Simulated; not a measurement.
BeS in space group P4/nmm (No. 129; Be on 2b, S on 2c) at seven volumes, PBE+D3(BJ) in a plane-wave PAW code, shape and atoms relaxed at each. One row is withheld.

```
V (Å³/atom)  P (GPa)  gap on the k-mesh (eV)
-----------  -------  ----------------------
13.947          3.51                    2.51
14.407          2.01                    2.75
14.867             ?                       ?
15.327          0.00                    3.18
15.786         -0.61                    3.33
16.246         -1.02                    3.42
16.706         -1.29                    3.50
```

Problem. Fit the shown pressures and predict the withheld one.

Solution. P = (3/2)B₀(x^(7/2) − x^(5/2))[1 + (3/4)(B′ − 4)(x − 1)] with x = (V₀/V)^(2/3). Least squares on the six rows gives V₀ = 15.330 Å³/atom, B₀ = 23.8 GPa, B′ = 9.98. At V = 14.867, x = 1.0207 and P = 0.85 GPa. The run itself gave 0.89 GPa.

Problem. Do the same for the gap.

Solution. A parabola in y = ln(V/V₀) gives E_g = 3.18 + (5.4)y + (-19)y² eV; at y = -0.0307 that is 2.99 eV. The run gave 2.98 eV.

The start of the workflow was typed in or built on a structure type; neither database checked (COD, Materials Project) lists it. COD files the formula under space group No. 216, so this cell is another polymorph or a model. Its standing as an ambient phase is unchecked. Symmetry was held in the PBE+D3(BJ) relaxation; its stability against distortions is not shown here. The volume moved by 23 % from the start of the relaxation.

Potentials: the later of the program's two PAW sets.
